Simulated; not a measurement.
A generated cell, not matched to a known phase here, of Be$_{2}$TeSe: Cm (No. 8), mS16; a = 12.5760 Å, b = 3.8021 Å, c = 6.5774 Å, α = 90.00°, β = 100.14°, γ = 90.00°. Computed with PBEsol (plane waves to 420 eV, PAW, scalar-relativistic). Element references, the lowest calculated here: Be (P6₃/mmc), Se (P3₁21), Te (P3₁21).

Total energies (eV/atom, σ → 0; comparable only within this code, potentials and settings):

| phase | E (eV/atom) |
|---|---|
| Be2TeSe (Cm) | -3127.153 |
| Be (P6₃/mmc) | -90.351 |
| Se (P3₁21) | -5424.207 |
| Te (P3₁21) | -6901.513 |
| BeSe (F-43m) | -2758.081 |

**Question.** What is the formation energy of this Cm form of Be2TeSe from the elements?

**Answer.** E_f = -3127.153 − [2 × (-90.351) + 1 × (-6901.513) + 1 × (-5424.207)] / 4 = -0.55 eV/atom (-2.2 eV per formula unit).

A lower structure of this composition may exist.

Static energies, no anion corrections, no zero-point energy. Values are rounded to 0.01 eV/atom. Not shown to be the ambient phase of their composition (a lower form may be missing, and a cell relaxed within its start's symmetry can be a saddle point): Be2TeSe (Cm). Spin-orbit coupling is missing from these energies, which matters for elements this heavy. The compounds carry no spin polarisation.
